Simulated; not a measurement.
NaNbO3 in space group Pnma (No. 62; Na on 4c, Nb on 4a, O on 4c, O on 8d), LDA in a plane-wave PAW code. The conduction-band minimum lies at Γ, with 1 equivalent valley. Second derivatives d²E/dk² of the lowest band at one valley (eV·Å²), along Cartesian directions:

| direction | d²E/dk² |
|---|---|
| [100] | 18.09 |
| [010] | 13.27 |
| [001] | 18.55 |
| [110] | 15.74 |
| [101] | 16.31 |
| [011] | 15.95 |

Problem. Find the principal effective masses, the density-of-states mass and the conductivity mass.

Solution. Off-diagonal terms follow from H_xy = H[110] − (H_xx + H_yy)/2, and m*/mₑ = 7.620 eV·Å² over each eigenvalue: 0.37, 0.47, 0.57. One valley's DOS mass (m₁m₂m₃)^(1/3) = 0.47, conductivity mass 3/(Σ 1/mᵢ) = 0.46 mₑ.

Problem. What effective density of states Nc follows at 300 K for parabolic valleys?

Solution. Nc = 2.509e19 × 1 × (0.47)^(3/2) ≈ 8.1e18 cm⁻³.

Symmetry was held in the LDA relaxation. At this level the phase is dynamically unstable (imaginary phonons). The run is not spin-polarised. Spin–orbit coupling is left out wherever it is not named.

Potentials: the later of the program's two PAW sets.

Edges and masses are those of Kohn–Sham bands, whose gap is no quasiparticle gap.
